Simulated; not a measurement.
**Energy over volume and axial ratio for TiH2 (space group I4/mmm)**

TiH2 (space group I4/mmm)

```
TiH2
1.0
   -1.59929     1.59929     2.10888
    1.59929    -1.59929     2.10888
    1.59929     1.59929    -2.10888
Ti H
1 2
Direct
  0.00000   0.00000   0.00000
  0.25000   0.75000   0.50000
  0.75000   0.25000   0.50000
```

Grid over V/V₀ and (c/a)/(c/a)₀, subscript 0 meaning the relaxed cell; the conventional c axis lies along z; no internal relaxation.

Method: PBE (plane waves to 420 eV, PAW, scalar-relativistic). k mesh 20×20×20 (Γ-centred), Fermi-Dirac smearing 0.05 eV. E stands for the smeared free energy. Compression counts positive. With partly filled bands, the response to shear is sensitive to the k mesh, so small differences along c/a are uncertain. This is one of several known forms of TiH2; the measured ambient cells at hand have space group No. 225. TiH2 is run without spin polarisation. TiH2 was relaxed with its symmetry unable to fall. The zero of ΔE is the relaxed starting cell.

ΔE (meV/atom), with V/V₀ across and (c/a)/(c/a)₀ down:

```csv
(c/a)/(c/a)₀ \ V/V₀,0.960,0.973,0.987,1.000,1.013,1.027,1.040
0.960,6,3,2,2,2,4,7
0.973,6,3,1,1,1,3,6
0.987,5,2,1,0,1,2,5
1.000,5,2,1,0,1,2,5
1.013,6,3,1,0,1,2,5
1.027,6,3,1,0,1,2,5
1.040,7,3,1,1,1,2,5
```

P (GPa), with V/V₀ across and (c/a)/(c/a)₀ down:

```tsv
(c/a)/(c/a)₀ \ V/V₀	0.960	0.973	0.987	1.000	1.013	1.027	1.040
0.960	5.7	3.5	1.5	-0.5	-2.3	-3.9	-5.5
0.973	5.9	3.7	1.6	-0.3	-2.1	-3.8	-5.4
0.987	6.1	3.9	1.8	-0.1	-1.9	-3.6	-5.2
1.000	6.2	4.0	1.9	0.0	-1.8	-3.5	-5.1
1.013	6.4	4.2	2.1	0.1	-1.7	-3.4	-5.0
1.027	6.5	4.3	2.2	0.2	-1.6	-3.3	-4.9
1.040	6.6	4.3	2.2	0.3	-1.5	-3.3	-4.9
```

Derived quantities:

The modulus against c/a change at fixed volume, (3/4V)·∂²E/∂(ln c/a)² (fit, atoms clamped) is 24 GPa. Lowest place on the grid: V/V₀ = 1.000, (c/a)/(c/a)₀ = 1.000 (0 meV/atom). Highest place on the grid: V/V₀ = 1.040, (c/a)/(c/a)₀ = 0.960 (7 meV/atom).

(A scan under strain: stresses follow from slopes of the energy per volume, elastic moduli from its curvatures.)
